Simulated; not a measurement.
## Property card for two-dimensional VGe2P4

VGe$_{2}$P$_{4}$:
```yaml
crystal:
  lattice:
    - [3.53987, 0.00000, 0.00000]
    - [-1.76993, 3.06561, 0.00000]
    - [0.00000, 0.00000, 45.00000]
  atoms:
    - { symbol: P, position: [0.33333, 0.66667, 0.39566] }
    - { symbol: Ge, position: [0.66667, 0.33333, 0.41934] }
    - { symbol: P, position: [0.66667, 0.33333, 0.47070] }
    - { symbol: V, position: [0.00000, 0.00000, 0.50000] }
    - { symbol: P, position: [0.66667, 0.33333, 0.52930] }
    - { symbol: Ge, position: [0.66667, 0.33333, 0.58066] }
    - { symbol: P, position: [0.33333, 0.66667, 0.60434] }
```
The run is spin-polarised; directions of the spins, atom by atom: 0 0 0 ↑ 0 0 0.
The layer is periodic in x and y and isolated along z.

Method: plane-wave PAW r²SCAN+D4. Lattice and atoms are relaxed at this level; other levels are named.

### Structure

* **In-plane lattice**: a = 3.540 Å
* **Distance between the outermost nuclei**: 9.39 Å

### Electronic structure

- Electronic character: no gap, with almost no states at the Fermi level
- Work function: 5.63 eV

### Magnetism

- Magnetic order = ferromagnetic
- Net moment = 0.14 μB per atom

### Charges

Bader charges: P -0.84 to -0.53, Ge +0.71, V +1.32 e

Space group P-6m2 (MA2Z4 (prismatic core, outer Z over the empty site)-type). The layer was typed in or built on a layer type; whether it exists free-standing was not checked. The r²SCAN+D4 relaxation kept the symmetry of its start; its stability against distortions is not shown here. Spin order of the final state: ferromagnetic, the only order run, not a proven ground state. The cell computed holds one magnetic atom, so no antiferromagnetic order was within reach. Other orbital occupations within this spin state were not tried. A small band overlap can be real or an error of a semilocal functional. Scalar-relativistic: spin–orbit coupling is off unless named, which matters more the heavier the elements.

Potentials: the later of the program's two PAW sets.
